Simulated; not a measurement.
CoP:
```
CoP
1.0
    2.76728     0.00000     0.00000
    0.00000     2.76728     0.00000
    0.00000     0.00000     2.76728
Co P
1 1
Direct
  0.00000   0.00000   0.00000
  0.50000   0.50000   0.50000
```

Relaxed with PBEsol.

**Question.** Decompose the optical modes at the zone centre into irreducible representations, and say which are infrared and Raman allowed.

**Answer.** Point group m-3m: Γ_opt = T1u. Infrared: T1u. Raman: none.

**Question.** Assign frequencies (DFPT, PBEsol in a plane-wave PAW code).

**Answer.** T1u 128 cm⁻¹.

Space group Pm-3m (CsCl type). A made-up cell: these elements were put on the sites of a structure type; neither database checked (COD, Materials Project) lists it. COD files the formula under space group No. 62, so this cell is another polymorph or a model. Whether it is the stable phase at ambient conditions was not checked. The PBEsol relaxation kept the symmetry of its start; of distortions, only those at the zone centre were tested. The workflow began spin-polarised and lost its moments. As this level gives no gap, phonon frequencies hold no LO–TO term and depend on the k-mesh and smearing (Fermi–Dirac, 0.1 eV here).

Potentials: the earlier of the program's two PAW sets. The files were generated under PBE; for other functionals the program regenerates the frozen cores, and for LDA and PBEsol the local potential too.
